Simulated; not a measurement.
LaN (rock salt), relaxed with r²SCAN (plane waves, PAW): a = b = c = 5.305 Å, α = β = γ = 90.00°.

| Property | Value |
|---|---|
| gap (eV) | 0.20 |
| ΔH_f (eV/atom) | -1.51 |
| B₀ by P(V) fit (GPa) | 130 |
| K_Hill (GPa) | 132 |
| G_Hill (GPa) | 71.9 |
| Θ_D (K) | 406 |

The same phase is relaxed and computed with PBEsol in the same code. What are the cell and these values now?

a = b = c = 5.252 Å, α = β = γ = 90.00°.

* **gap (eV)**: none
* **ΔH_f (eV/atom)**: -1.36
* **B₀ by P(V) fit (GPa)**: 129
* **K_Hill (GPa)**: 128
* **G_Hill (GPa)**: 68.3
* **Θ_D (K)**: 394

Standing as an ambient phase not checked: LaN, rock salt. Unstable at this level: LaN, rock salt with PBEsol. All cells were relaxed under the symmetry of their starts (and spin orders); stability against distortions was not tested throughout. Scalar-relativistic: spin–orbit coupling is off unless named, which matters more the heavier the elements.

Potentials: the earlier of the program's two PAW sets. The files were generated under PBE; for other functionals the program regenerates the frozen cores, and for LDA and PBEsol the local potential too.

The program is a plane-wave DFT code.

Formation energies count from the lowest solids of the elements computed at the same level, not from gases.
